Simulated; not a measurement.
YN (rock salt)

```xyz
4
Lattice="0.0000 4.8957 4.8957 2.4478 0.0000 2.4478 2.4478 2.4478 0.0000" Properties=species:S:1:pos:R:3 pbc="T T T"
N      0.0000     0.0000     0.0000
N      0.0000     2.4478     2.4478
Y      2.4478     2.4478     2.4478
Y      2.4478     4.8957     4.8957
```

In each cell atom 1 (N, nearest neighbour Y at 2.448 Å; its periodic images, 3.5 Å or more away, move with it) moves by s·(0.577, 0.577, 0.577) (along Cartesian [111]), the rest being held.

Method: r2SCAN (plane waves to 500 eV, PAW, scalar-relativistic). k mesh 9×9×9 (Γ-centred), Fermi-Dirac smearing 0.05 eV. Energies are smeared free energies. YN is run without spin polarisation. YN was relaxed with its symmetry unable to fall. The zero of ΔE is the undisplaced structure.

```json
[
 {"s (Å)": "-0.490", "ΔE (meV/cell)": "withheld"},
 {"s (Å)": "-0.392", "ΔE (meV/cell)": "409"},
 {"s (Å)": "-0.294", "ΔE (meV/cell)": "227"},
 {"s (Å)": "-0.196", "ΔE (meV/cell)": "100"},
 {"s (Å)": "-0.098", "ΔE (meV/cell)": "25"},
 {"s (Å)": "0.000", "ΔE (meV/cell)": "0"},
 {"s (Å)": "0.098", "ΔE (meV/cell)": "25"},
 {"s (Å)": "0.196", "ΔE (meV/cell)": "100"},
 {"s (Å)": "0.294", "ΔE (meV/cell)": "227"},
 {"s (Å)": "0.392", "ΔE (meV/cell)": "409"},
 {"s (Å)": "0.490", "ΔE (meV/cell)": "withheld"}
]
```

**Question.** Fit an even polynomial form (powers 2, 4) to the given rows and predict ΔE at s = -0.490.

**Answer.** Least squares on the 9 given rows: ΔE = (2582)·s² + (514.8)·s⁴, in meV/cell with s in Å; root-mean-square residual 0.1 meV/cell. At -0.490 the fit gives 650 meV/cell; the calculation gives 643 meV/cell, so the extrapolation is off by 7 (+1.1 %). The quadratic term alone would give 620 meV/cell.

(A displaced cell: forces are minus the slopes of the energy, force constants its curvatures, and phonons follow from these.)
